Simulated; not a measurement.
Given:

Nb₂C:
```cif
data_CNb2
_chemical_formula_sum 'Nb2 C1'
_space_group_name_H-M_alt 'P 1'
_space_group_IT_number 1
_cell_length_a 3.13764
_cell_length_b 3.13764
_cell_length_c 4.98827
_cell_angle_alpha 90.000
_cell_angle_beta 90.000
_cell_angle_gamma 120.000
loop_
_space_group_symop_operation_xyz
  'x, y, z'
loop_
_atom_site_label
_atom_site_type_symbol
_atom_site_fract_x
_atom_site_fract_y
_atom_site_fract_z
_atom_site_occupancy
Nb1 Nb 0.66667 0.33333 0.75036 1
Nb2 Nb 0.33333 0.66667 0.24964 1
C1 C 0.00000 0.00000 0.00000 1
```

This is the PBE-relaxed structure.

Question: All from PBE (plane waves, PAW), unless another level is named. Estimate the electronic character.

Answer: metallic (no gap).

Question: And the formation energy from the elements (no fitted shifts)?

Answer: -48 kJ/mol-atom.

Question: And the gap with spin–orbit coupling?

Answer: none (metallic).

Question: What about the Z2 indices of the occupied bands with spin–orbit coupling?

Answer: 1;(000).

Space group P-3m1. The workflow started from a Materials Project entry (that database holds measured and hypothetical structures alike); the Crystallography Open Database copy checked does not list it. Whether it is the stable phase at ambient conditions was not checked. The cell was relaxed with PBE under the symmetry of its start; of distortions, only those at the zone centre were tested. The run is not spin-polarised. The references are the lowest solids computed at this level, not always the standard phases. Scalar-relativistic: spin–orbit coupling is off unless named, which matters more the heavier the elements.

Potentials: the later of the program's two PAW sets.
